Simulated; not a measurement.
Ti2N (anti-rutile), relaxed with r²SCAN (plane waves, PAW): a = b = 4.935 Å, c = 3.023 Å, α = β = γ = 90.00°.

```
Quantity        Result
--------------  ------
ΔH_f (eV/atom)   -1.45
```

The same phase is relaxed and computed with PBE in the same code. What are the cell and these values now?

a = b = 4.9521 Å, c = 3.0332 Å, α = β = γ = 90.00°.

- ΔH_f (eV/atom) = -1.31

Standing as an ambient phase not checked: Ti2N, anti-rutile. All cells were relaxed under the symmetry of their starts (and spin orders); stability against distortions was not tested throughout. Rows with no word on spin ran without spin polarisation.

Potentials: the earlier of the program's two PAW sets. The files were generated under PBE; for other functionals the program regenerates the frozen cores, and for LDA and PBEsol the local potential too.

The program is a plane-wave DFT code.

Formation energies count from the lowest solids of the elements computed at the same level, not from gases.
